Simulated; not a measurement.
Values for one crystal, relaxed and computed with an electronic-structure code at the r²SCAN level (PAW); other levels are named.

- Volume per atom = 16.23 Å³
- Electronic character = metallic (no gap)
- Density of states at the Fermi level = 0.39 states/eV per atom (mean over ±0.08 eV)
- Formation energy from the elements (no fitted shifts) = -0.20 eV/atom

**Question.** Pick the material that matches.
A. YMgAg, P-62m (Y on 3g, Ag on 2c, Ag on 1b, Mg on 3f)
B. NaGa4, I4/mmm (Na on 2a, Ga on 4d, Ga on 4e)
C. Mg3Ga7Co2, C2/c (Pearson symbol mS48)
D. GaCo, CsCl type

**Answer.** C, Mg3Ga7Co2, C2/c (Pearson symbol mS48)

The workflow started from a Materials Project entry (that database holds measured and hypothetical structures alike); the Crystallography Open Database copy checked does not list it. Whether it is the stable phase at ambient conditions was not checked. The r²SCAN relaxation kept the symmetry of its start; its stability against distortions is not shown here. The run is not spin-polarised. The references are the lowest solids computed at this level, not always the standard phases. Scalar-relativistic: spin–orbit coupling is off unless named, which matters more the heavier the elements.

Potentials: the later of the program's two PAW sets.
